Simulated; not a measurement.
SrO in the rocksalt structure, relaxed with r2SCAN, was run in a PAW code under altered settings. All numbers are computed, without spin polarisation but where a row says otherwise.

```
Sr O
1.0
     0.00000    2.57989    2.57989
     2.57989    0.00000    2.57989
     2.57989    2.57989    0.00000
Sr O
1 1
Direct
  0.00000 0.00000 0.00000
  0.50000 0.50000 0.50000
```

The base run's other keys:
```yaml
kpoints:
  mp_grid: { grid: [6, 6, 6] }
hamiltonian:
  xc: pbe
scf:
  occupations: { method: fixed }
  n_extra_bands: 4
```

It takes 6 iterations with 645 plane waves at 420 eV and 16 k points, and leaves a mean stress of +1.81 GPa. The gap over this mesh is 3.317 eV. It ran on 4 threads of Arm Neoverse N1, with other jobs on the host.

Outcomes, with energy and stress as changes against the base:
```tsv
setting	outcome	ΔF (meV/atom)	Δ mean stress (GPa)	gap on the mesh (eV)	iterations	wall time
scf.n_extra_bands: 24	converged	0.0	0.00	3.317	7	0.63 s
basis.ecutwfc: 900	converged	-3.2	-0.01	3.318	6	0.88 s
basis.ecutrho_ratio: 8	converged	0.0	0.00	3.317	6	0.59 s
scf.mixing.preconditioner: none	converged	0.0	0.00	3.317	6	0.53 s
kpoints.mp_grid.grid: [4, 4, 4]	converged	+1.5	+0.02	3.312	7	0.47 s
scf.occupations: methfessel_paxton 0.2	converged	0.0	0.00	3.317	7	0.55 s
scf.convergence.dr2_threshold: 1e-12	converged	0.0	0.00	3.317	10	0.6 s
hamiltonian.xc: pbesol	converged	–	-3.76	3.209	6	0.59 s
accuracy: high	converged	0.0	0.00	3.317	10	0.65 s
scf.occupations: fermi_dirac 0.001	converged	0.0	0.00	3.317	7	0.54 s
hamiltonian.pseudopotentials: nc (cutoff then 1240 eV)	converged	–	-0.05	3.317	7	1 s
kpoints.mp_grid.shift: [0.5, 0.5, 0.5]	converged, warned	0.0	0.00	3.627	6	0.62 s
scf.occupations: fermi_dirac 0.2	converged	0.0	0.00	3.317	7	0.55 s
hamiltonian.pseudopotentials: ultrasoft	refused	–	–	–	–	0.03 s
magnetization.initial_magnetization: 2.0	refused	–	–	–	–	0.07 s
```
A dash marks a value that wasn't obtained or can't be compared. Stress is positive in compression. The base took 0.7 s.

- basis.ecutwfc: 900. 2085 plane waves in place of 645. The free energy moves by -3.2 meV an atom, the mean stress by -0.01 GPa and the gap on the mesh by +0.001 eV (to 3.318). The base cutoff was converged to that degree.
- kpoints.mp_grid.grid: [4, 4, 4]. The free energy moves by +1.5 meV an atom, the mean stress by +0.02 GPa and the gap on the mesh by -0.005 eV (to 3.312). 
- hamiltonian.xc: pbesol. The mean stress moves by -3.76 GPa and the gap on the mesh by -0.109 eV (to 3.209). It's another functional on the same cell, so totals aren't comparable.
- kpoints.mp_grid.shift: [0.5, 0.5, 0.5]. The free energy moves by 0.0 meV an atom, the mean stress by 0.00 GPa and the gap on the mesh by +0.310 eV (to 3.627). The mesh breaks the crystal's symmetry, so the stress, and any force that symmetry no longer fixes, lose it too. The gap changes mostly because other points are sampled; a mesh that misses a band edge overestimates it. Warned: symmetry narrowed by mesh.
- hamiltonian.pseudopotentials: ultrasoft. It is rejected at once. Error: YAML parse error: line 13 column 29: unknown variant `uspp`, expected one of nc, nc_fr, paw, paw_fr, all_electron
- magnetization.initial_magnetization: 2.0. It is rejected at once. Error: inconsistent input (scf.occupations.method, magnetization): a σ = 0 step fill (method: fixed, or a smearing width below the step floor) with no hard lock on the total moment puts the same N_el/2 bands in each spin channel, which gives a total moment of zero, but the starting moments sum to +2.0000 μB […]

Within 1 meV an atom, 0.1 GPa and 0.005 eV of the base stay: scf.n_extra_bands: 24; basis.ecutrho_ratio: 8; scf.mixing.preconditioner: none; scf.occupations: methfessel_paxton 0.2; scf.convergence.dr2_threshold: 1e-12; accuracy: high; scf.occupations: fermi_dirac 0.001; scf.occupations: fermi_dirac 0.2.
